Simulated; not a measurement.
Input:

LaC:
```
CELL_PARAMETERS angstrom
      0.00000     2.67481     2.67481
      2.67481     0.00000     2.67481
      2.67481     2.67481     0.00000
ATOMIC_POSITIONS crystal
  La 0.00000 0.00000 0.00000
  C  0.50000 0.50000 0.50000
```

This is the PBEsol-relaxed structure.

Question: All from the unnamed program at the PBEsol level (PAW), unless another level is named. Give the electronic character.

Answer: metallic (no gap).

Question: Next, the formation energy from the elements (no fitted shifts)?

Answer: 0.40 eV/atom.

Question: Give the density of states at the Fermi level.

Answer: 1.8 states/eV per atom (mean over ±0.08 eV).

Question: And the gap with spin–orbit coupling?

Answer: none (metallic).

Space group Fm-3m (rock salt). The start of the workflow was typed in or built on a structure type; neither database checked (COD, Materials Project) lists it. Its standing as an ambient phase is unchecked. The PBEsol relaxation kept the symmetry of its start. At this level the phase is dynamically unstable (imaginary phonons). Its formation energy is positive at this level, so the cell may be metastable or incomplete. The references are the lowest solids computed at this level, not always the standard phases. Scalar-relativistic: spin–orbit coupling is off unless named, which matters more the heavier the elements.

Potentials: the earlier of the program's two PAW sets. The files were generated under PBE; for other functionals the program regenerates the frozen cores, and for LDA and PBEsol the local potential too.
